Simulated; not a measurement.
Input file for the program:

Input:
```yaml
crystal:
  lattice:
    - [0.0, 2.0157327477, 2.0157327477]
    - [2.0157327477, 0.0, 2.0157327477]
    - [2.0157327477, 2.0157327477, 0.0]
  atoms:
    - { symbol: B, position: [0.0, 0.0, 0.0] }
    - { symbol: B, position: [0.25, 0.25, 0.25] }
kpoints:
  mp_grid: { grid: [17, 17, 17] }
  band_path:
    path:
      - [[0.0, 0.0, 0.0], [0.5, 0.0, 0.5], [0.625, 0.25, 0.625]]  # Γ-X-U
      - [[0.375, 0.375, 0.75], [0.0, 0.0, 0.0], [0.5, 0.5, 0.5], [0.5, 0.25, 0.75], [0.5, 0.0, 0.5]]  # K-Γ-L-W-X
    npoints: 18
basis: { xc_grid: 2 }
hamiltonian:
  xc: pbesol
  pseudopotentials: { paw: { folder: ./paw }, kind: paw }
scf:
  n_extra_bands: 8
  convergence: { dr2_threshold: 0.0000000001 }
  occupations: { method: gaussian, width: 0.05 }
checkpoint: { write: metal.run }
output:
  forces: true
  stress: true
  eigenvalues: true
  cutoff_correction: 700 eV
  dos:
    e_range: [-15.0, 12.0]
    de: 0.05
    nscf_kmesh: { grid: [26, 26, 26] }
    projected: { site_lists: { cell: [B] } }
```

Output (shortened):

```
Pseudopotential: B, paw, valence charge 3
Functional definition: PBEsol
Crystal: 2 atoms, lattice volume = 16.381 Å³
Basis set: ecut = 420 eV, 331 PW (Γ), exchange–correlation on 40×40×40 points (8 copies of the dense FFT grid, shifted against one another)
Bands: 11, of which v1, the nominal top of the filled ones, is band 3 counted from 1 (2 counted from 0)
Symmetry: 48 space group operations
Space group: Fd-3m (ITA 227), of the structure as read, at distance tolerance 2.5e-5 Å
k-points: 165 of 4913
SCF iter   1: F=—  HF=-303.551094 eV  |F-HF|=—  |Δ(HF+E_count)|=         —  Δρ=5.42e-2  dr2=4.56e-1  ethr=3.10e-3  ⟨swp⟩=4.9  Hψ=9558  notcnv=0  defer=1
preconditioner: auto → none
SCF iter   2: F=—  HF=-303.407251 eV  |F-HF|=—  |Δ(HF+E_count)|=   1.44e-1  Δρ=2.16e-2  dr2=6.61e-2  ethr=3.10e-3  ⟨swp⟩=2.0  Hψ=3982  notcnv=0  defer=429
SCF iter   3: F=—  HF=-303.389058 eV  |F-HF|=—  |Δ(HF+E_count)|=   1.82e-2  Δρ=1.61e-3  dr2=1.58e-4  ethr=1.10e-3  ⟨swp⟩=3.0  Hψ=2709  notcnv=0  defer=449
SCF iter   4: F=—  HF=-303.389147 eV  |F-HF|=—  |Δ(HF+E_count)|=   8.92e-5  Δρ=5.12e-5  dr2=3.29e-7  ethr=2.63e-6  ⟨swp⟩=1.4  Hψ=1506  notcnv=0  defer=449
SCF iter   5: F=—  HF=-303.389143 eV  |F-HF|=—  |Δ(HF+E_count)|=   3.46e-6  Δρ=5.85e-6  dr2=1.77e-9  ethr=5.49e-9  ⟨swp⟩=2.2  Hψ=1787  notcnv=0  defer=449
SCF iter   6: F=-303.389143 eV  HF=-303.389143 eV  |F-HF|=5.23e-12  |Δ(HF+E_count)|=  8.70e-10  Δρ=5.83e-7  dr2=2.51e-11  ethr=1.67e-12  ⟨swp⟩=8.0  Hψ=7522  notcnv=0
SCF 1 converged in 6 iterations: F = -303.389143 eV  dr2 = 2.51e-11
NSCF: frozen V_eff on 110 k-points
NSCF: frozen V_eff on 511 k-points
SCF converged after 6 iterations
Free energy (F): -303.389143 eV
Harris-Foulkes:  -303.389143 eV  (|F-HF|=5.23e-12)
Internal energy: -303.388264 eV  (E = F + TS)
E sigma→0 (E₀):  -303.388704 eV
Entropy (-TS):   -0.000879 eV (-0.440 meV/atom)
Estimated correction to a cutoff of 700 eV: -0.001601 eV
Fermi energy:    6.634739 eV
--- Per-component energies (eV) ---
  E_band       = 11.431090
  E_kinetic    = 92.148538
  E_local      = -36.049775  (includes V_loc(G=0)·N_el)
  E_nonlocal   = 18.876001
  E_hartree    = 7.919326
  E_xc         = -63.129842
  E_vxc        = -74.272189  (∫ρ·V_xc dr)
  E_paw        = -150.016170  (= ΣΔE_a)
  E_vpaw       = -5.110133  (= ΣTr[D̂ρ^β])
  E_aug_tail   = 0.000010  (compensation charges beyond the density's cutoff)
  E_ewald      = -173.165773
  E_core_change = 0.029422  (= ΣΔE_core)
  E_smearing   = -0.000879  (= −TS)
  E_closure    = 0.000000  (closes the sum)
  Σ components = -303.389143   (vs F -303.389143, Δ=0.00e0)
  [band-id]    e_kinetic+e_local+e_nonlocal+2·e_hartree+e_vxc+e_vpaw+e_augmentation_tail = 11.431102   (vs E_band 11.431090, Δ=1.22e-5)
--- Forces (eV/Å), atoms counted from 1 ---
  atom   1  B      0.00000000     0.00000000     0.00000000
  atom   2  B      0.00000000     0.00000000     0.00000000
  max |Σ_I F_I| component: 2.37e-17 eV/Å
--- Stress (GPa, compression-positive) ---
       -0.000654       0.000000       0.000000
        0.000000      -0.000654       0.000000
        0.000000       0.000000      -0.000654
  P = ⅓ Tr σ = -0.0007 GPa (-0.007 kbar)
--- Band table (eV; the first three rows and the last of 165) ---
  k-point 0: bands = ["-6.3694", "10.7262", "10.7262", "10.7262", "14.8650", "14.8650", "14.8650", "23.4401", "25.4108", "29.7358", "29.7358"]
  k-point 1: bands = ["-6.2936", "10.1546", "10.5724", "10.5724", "15.0662", "15.0662", "15.2620", "23.4103", "25.5502", "28.5242", "28.5242"]
  k-point 2: bands = ["-6.0663", "8.8644", "10.1987", "10.1987", "15.5591", "15.5591", "16.0475", "23.3241", "25.9075", "27.3640", "27.3640"]
  k-point 164: bands = ["1.0087", "1.8697", "3.1762", "3.8162", "17.9930", "18.4011", "21.0404", "21.6352", "27.2466", "28.6066", "33.1466"]
```

Cost: about 12 core-seconds (a rough figure) on shared cores.

The start of the workflow was typed in or built on a structure type; neither database checked (COD, Materials Project) lists it. It is not the phase usual at ambient conditions (space group No. 166). The PBEsol relaxation kept the symmetry of its start. At this level the phase is mechanically unstable.

Potentials: the earlier of the program's two PAW sets. The files were generated under PBE; for other functionals the program regenerates the frozen cores, and for LDA and PBEsol the local potential too.

The program is a plane-wave DFT code.
